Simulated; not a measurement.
An input:

Input:
```yaml
crystal:
  lattice:
    - [4.0059747074, 0.0, 0.0]
    - [0.0, 4.0059747074, 0.0]
    - [0.0, 0.0, 6.4692237097]
  atoms:
    - { symbol: Cu, position: [0.0, 0.0, 0.5] }
    - { symbol: Cu, position: [0.5, 0.5, 0.5] }
    - { symbol: I, position: [0.5, 0.0, 0.2384115727] }
    - { symbol: I, position: [0.0, 0.5, 0.7615884273] }
kpoints:
  mp_grid: { grid: [7, 7, 5] }
  band_path:
    path:
      - [[0.0, 0.0, 0.0], [0.0, 0.5, 0.0], [0.5, 0.5, 0.0], [0.0, 0.0, 0.0], [0.0, 0.0, 0.5], [0.0, 0.5, 0.5], [0.5, 0.5, 0.5], [0.0, 0.0, 0.5]]  # Γ-X-M-Γ-Z-R-A-Z
      - [[0.0, 0.5, 0.0], [0.0, 0.5, 0.5]]  # X-R
      - [[0.5, 0.5, 0.0], [0.5, 0.5, 0.5]]  # M-A
      - [VBM, CBM]
    npoints: 12
basis: { xc_grid: 2 }
hamiltonian:
  xc: pbesol
  pseudopotentials: { kind: paw }
scf:
  n_extra_bands: 8
  convergence: { dr2_threshold: 0.0000000001 }
  occupations: { method: fixed }
checkpoint: { write: static.run }
output:
  forces: true
  stress: true
  eigenvalues: true
  cutoff_correction: 700 eV
  dos:
    e_range: [-15.0, 12.0]
    de: 0.05
    nscf_kmesh: { grid: [11, 11, 7] }
    projected: { site_lists: { cell: [Cu, I] } }
```

Task: How many symmetry operations and irreducible k-points will the run report?

Result: 16 operations, 30 of 245 k-points.

Task: With a cutoff of 420 eV, how many plane waves at Γ?

Result: 2061.

It took about 40 core-seconds (a rough figure) on shared server cores.

Space group P4/nmm. The start of the workflow was typed in or built on a structure type; the Crystallography Open Database copy checked does not list it. It is not the phase usual at ambient conditions (space group No. 216). The cell was relaxed with PBEsol under the symmetry of its start. At this level the phase is mechanically unstable. The run is not spin-polarised. A crystal of weakly bound layers computed without a dispersion correction: the cell and the soft elastic constants depend strongly on that. Spin–orbit coupling is left out wherever it is not named.

Potentials: the later of the program's two PAW sets.

The program is a plane-wave DFT code.
